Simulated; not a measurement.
**AcCu₂Ge₂: relax at fixed volume, PBEsol (computed with an electronic-structure code, plane waves, PAW)**

```xyz
5
Lattice="-2.1789 2.1789 5.1390 2.1789 -2.1789 5.1390 2.1789 2.1789 -5.1390" Properties=species:S:1:pos:R:3 pbc="T T T"
Ac    0.0000    0.0000    0.0000
Cu    0.0000    2.1789    2.5695
Cu    2.1789    0.0000    2.5695
Ge    0.0000    0.0000    3.8148
Ge    0.0000    0.0000    6.4632
```

Command:

```bash
dft run input.yaml --threads 4 --pin off --max-ram 8192MiB --backend cpu --events-out ev --progress --plain --runs-dir out
```

Input file:

```yaml
crystal:
  lattice:
    - [-2.1789308629, 2.1789308629, 5.1389887247]
    - [2.1789308629, -2.1789308629, 5.1389887247]
    - [2.1789308629, 2.1789308629, -5.1389887247]
  atoms:
    - { symbol: Ac, position: [0.0, 0.0, 0.0] }
    - { symbol: Cu, position: [0.75, 0.25, 0.5] }
    - { symbol: Cu, position: [0.25, 0.75, 0.5] }
    - { symbol: Ge, position: [0.3711609042, 0.3711609042, 0.0] }
    - { symbol: Ge, position: [0.6288390958, 0.6288390958, 0.0] }
basis:
  ecutwfc: 600
  ecutrho_ratio: 5
kpoints:
  mp_grid: { grid: [8, 8, 8] }
hamiltonian:
  xc: pbesol
scf:
  occupations: { method: gaussian, width: 0.05 }
output:
  forces: true
  stress: true
  eigenvalues: true
relax:
  f_tol: 0.02
  max_steps: 40
  cell: { stress_tol: 0.2, fix: [volume] }
```

Output (shortened):

```
Engine: dft, x86_64-unknown-linux-gnu
Crystal: 5 atoms, lattice volume = 97.594 Å³
Basis set: ecut = 600 eV, 3261 PW (Γ), exchange–correlation on 108×108×108 points (8 copies of the dense FFT grid, shifted against one another)
Bands: 53, of which v1, the nominal top of the filled ones, is band 44 counted from 1 (43 counted from 0)
Symmetry: 16 space group operations
Space group: I4/mmm (ITA 139), of the structure as read, at distance tolerance 4.6e-5 Å
k-points: 59 of 512
Initial wavefunctions: pseudopotential atomic-orbital guess
Functional: x = pbesol(κ = 0.804, μ = 0.12345679012345678), c = pbesol(β = 0.046)
SCF iter   1: F=—  HF=-37562.206296 eV  |F-HF|=—  |Δ(HF+E_count)|=         —  Δρ=6.05e-1  dr2=3.53e2  ethr=3.10e-3  ⟨swp⟩=11.4  Hψ=15074  notcnv=0
[…]
Internal energy: -37545.554513 eV  (E = F + TS)
E sigma→0 (E₀):  -37545.555635 eV
Entropy (-TS):   -0.002243 eV (-0.449 meV/atom)
Fermi energy:    13.878988 eV
--- Forces (eV/Å), atoms counted from 1 ---
  atom   1  Ac     0.00000000    -0.00000000     0.00000000
  atom   2  Cu     0.00000000     0.00000000     0.00000000
  atom   3  Cu    -0.00000000     0.00000000     0.00000000
  atom   4  Ge     0.00000000     0.00000000    -0.00098605
  atom   5  Ge     0.00000000     0.00000000     0.00098605
--- Stress (GPa, compression-positive) ---
       -4.230375       0.000000      -0.000000
        0.000000      -4.230375       0.000000
        0.000000       0.000000      -4.222209
  P = ⅓ Tr σ = -4.2277 GPa (-42.277 kbar)
--- Relaxed structure (3 steps of the walk, 3 accepted, 1 SCFs on fresh bases) ---
  F+E_penalty+E_count = -37545.55675641 eV   max|allowed force component| = 9.860e-4 eV/Å   (the final SCF, on the basis selected at the relaxed cell)
  cell:  # Å, volume = 97.5943 Å³
    - [-2.1785032247889418, 2.1785032247889418, 5.141006479920233]
    - [2.1785032247889418, -2.1785032247889418, 5.141006479920233]
    - [2.1785032247889418, 2.1785032247889418, -5.141006479920233]
  atoms:
    - { symbol: Ac, position: [-1.6878062678353864e-20, -1.687806267835394e-20, -7.36112631712999e-35] }
    - { symbol: Cu, position: [0.7500000000000001, 0.24999999999999992, 0.5000000000000001] }
    - { symbol: Cu, position: [0.24999999999999992, 0.7500000000000001, 0.5000000000000001] }
    - { symbol: Ge, position: [0.36987644403070696, 0.36987644403070696, 4.607658664834491e-35] }
    - { symbol: Ge, position: [0.6301235559692929, 0.6301235559692929, -6.18035638648146e-36] }
```

In short: gap on the mesh zero (metallic on this mesh); pressure -4.2 GPa; final cell a = 5.993 Å, b = 5.993 Å, c = 5.993 Å, α = 137.37°, β = 137.37°, γ = 61.87°; this cell is the start of a search for zero pressure at this level, not its equilibrium.

Time: 20 s on 4 threads of Intel(R) Xeon(R) 6975P-C (Granite Rapids), on a shared host.

Caveats: spin–orbit coupling is left out; the search started from a cell relaxed in this study with PBE, without a dispersion term; the structure is a database's computed cell or a hypothetical one, not a measured crystal.
